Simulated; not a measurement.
With PBEsol in a plane-wave PAW code, AgPt in the L1₀ or tetragonal B2 structure (P4/mmm) relaxes to a = 2.747 Å, c = 4.169 Å. Ag has 12 nearest neighbours from 2.75 Å (cuboctahedral); Pt has 12 nearest neighbours from 2.75 Å (cuboctahedral). Against the elements it lies at 0.056 eV/atom, with no fitted shifts.

Electronic character: metallic (no gap). Gap from PBEsol with spin–orbit coupling: none (metallic).

The bulk modulus is 189 GPa. The relaxed-ion elastic constants in GPa are C11 = 322, C12 = 115, C13 = 156, C33 = 225, C44 = 57.6, C66 = 17.0. The elastic constants imply a Debye temperature near 232 K. The highest mode at Γ lies at 188 cm⁻¹.

The start of the workflow was typed in or built on a structure type; neither database checked (COD, Materials Project) lists it. Whether it is the stable phase at ambient conditions was not checked. Symmetry was held in the PBEsol relaxation; whether a distortion lowers the energy is not shown. The run is not spin-polarised. As this level gives no gap, shear constants depend on the k-mesh and smearing (Fermi–Dirac, 0.1 eV here). As this level gives no gap, phonon frequencies hold no LO–TO term and depend on the k-mesh and smearing (Fermi–Dirac, 0.1 eV here). Axis ratios of metals converge slowly with the k-mesh, so a and c are less sure than the volume. On the denser mesh and wider smearing of the elastic run this cell carries a stress of 0.4 GPa. The references are the lowest solids computed at this level, not always the standard phases. Scalar-relativistic: spin–orbit coupling is off unless named, which matters more the heavier the elements.

Potentials: the earlier of the program's two PAW sets. The files were generated under PBE; for other functionals the program regenerates the frozen cores, and for LDA and PBEsol the local potential too.
